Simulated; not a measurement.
GdBRh3:
```cif
data_BGdRh3
_chemical_formula_sum 'Rh3 B1 Gd1'
_space_group_name_H-M_alt 'P 1'
_space_group_IT_number 1
_cell_length_a 4.19333
_cell_length_b 4.19333
_cell_length_c 4.19333
_cell_angle_alpha 90.000
_cell_angle_beta 90.000
_cell_angle_gamma 90.000
loop_
_space_group_symop_operation_xyz
  'x, y, z'
loop_
_atom_site_label
_atom_site_type_symbol
_atom_site_fract_x
_atom_site_fract_y
_atom_site_fract_z
_atom_site_occupancy
Rh1 Rh 0.00000 0.50000 0.50000 1
Rh2 Rh 0.50000 0.00000 0.50000 1
Rh3 Rh 0.50000 0.50000 0.00000 1
B1 B 0.50000 0.50000 0.50000 1
Gd1 Gd 0.00000 0.00000 0.00000 1
```
Starting moments (μB, in the order of the atoms Rh Rh Rh B Gd): -0.3 -0.3 -0.3 0.1 7.2.

A property workflow with r²SCAN in a plane-wave PAW code, all on one shared machine, so costs are rough. They are CPU times relative to one bare SCF run on the 10×10×10 mesh. Only the first relaxation uses a coarser mesh. The DOS is computed on a denser one (15×15×15) after the SCF run on the mesh listed, and the Bader step starts from an already converged state, so its SCF part takes only 2 iterations.

```
step                                     k-mesh, cutoff  relative cost
-------------------------------------  ----------------  -------------
first relaxation (coarse mesh)            6×6×6, 500 eV              1
final relaxation                       10×10×10, 500 eV              3
SCF, bands and DOS                     10×10×10, 500 eV              …
Bader charges                          10×10×10, 500 eV              …
six volumes for the equation of state  10×10×10, 500 eV              6
```

Question: Estimate the withheld costs.

Answer: 
- SCF, bands and DOS, relative cost: 2
- Bader charges, relative cost: 1

Space group Pm-3m (cubic perovskite). The workflow started from an entry of the Crystallography Open Database (COD). Its standing as an ambient phase is unchecked. Symmetry was held in the r²SCAN relaxation; its stability against distortions is not shown here. The runs shown start from the moments given; the Gd moments are all parallel, with small opposite moments on Rh. This is the only order run, not a proven ground state. Caveat: open 4f shells can settle in a state that is not the lowest. No Hubbard U is applied. Spin–orbit coupling is left out wherever it is not named.

Potentials: the later of the program's two PAW sets.
